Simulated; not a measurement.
### Question
Monolayer NbB (hexagonal MBene M2B2-type, P6/mmm in the vacuum cell, 4 atoms) is relaxed with r²SCAN+D4 in a plane-wave PAW code. What in-plane lattice and thickness result?

### Answer
a = 3.093 Å; 3.04 Å between the outermost nuclei.

Electronic character: metallic. Work function: 4.65 eV. Gap with spin–orbit coupling: none. Bader charges: B -0.81, Nb +0.81 e.

The layer was typed in or built on a layer type; whether it exists free-standing was not checked. The r²SCAN+D4 relaxation kept the symmetry of its start; its stability against distortions is not shown here. No spin polarisation was allowed. Spin–orbit coupling is left out wherever it is not named.

Potentials: the later of the program's two PAW sets.
